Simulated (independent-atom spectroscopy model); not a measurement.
**X-ray reflectivity of Fe / GaP / Sn / MgO**

Simulated: specular X-ray reflectivity by Parratt recursion with Névot-Croce roughness and Henke factors; no beam divergence or background; θ is the grazing angle of incidence, not 2θ. Photon energy 8047.8 eV; layers from the top.

```
layer  density (g/cm³)  thickness (nm)  roughness of its top (nm)
   Fe             7.07            48.1                       0.98
  GaP             3.82            17.8                       0.69
   Sn             6.47            14.2                       0.22
  MgO             3.58       substrate                       0.76
```

| θ (°) | log₁₀ R |
| --- | --- |
| 0.06 | -0.02 |
| 0.07 | -0.02 |
| 0.08 | -0.03 |
| 0.09 | -0.03 |
| 0.1 | -0.03 |
| 0.11 | -0.04 |
| 0.12 | -0.04 |
| 0.13 | -0.05 |
| 0.14 | -0.05 |
| 0.15 | -0.05 |
| 0.16 | -0.06 |
| 0.17 | -0.06 |
| 0.18 | -0.07 |
| 0.19 | -0.07 |
| 0.2 | -0.08 |
| 0.21 | -0.08 |
| 0.22 | -0.09 |
| 0.23 | -0.10 |
| 0.24 | -0.10 |
| 0.25 | -0.11 |
| 0.26 | -0.12 |
| 0.27 | -0.13 |
| 0.28 | -0.14 |
| 0.29 | -0.15 |
| 0.3 | -0.17 |
| 0.31 | -0.19 |
| 0.32 | -0.21 |
| 0.33 | -0.24 |
| 0.34 | -0.28 |
| 0.35 | -0.33 |
| 0.36 | -0.41 |
| 0.37 | -0.52 |
| 0.38 | -0.63 |
| 0.39 | -0.73 |
| 0.4 | -0.85 |
| 0.41 | -0.98 |
| 0.42 | -1.02 |
| 0.43 | -1.06 |
| 0.44 | -1.18 |
| 0.45 | -1.34 |

The reflectivity stays below one half from 0.35° on. Away from its ends the grid shows no minima deeper than 0.02 in log₁₀ R, and log₁₀ R is -1.3 at 0.45°.
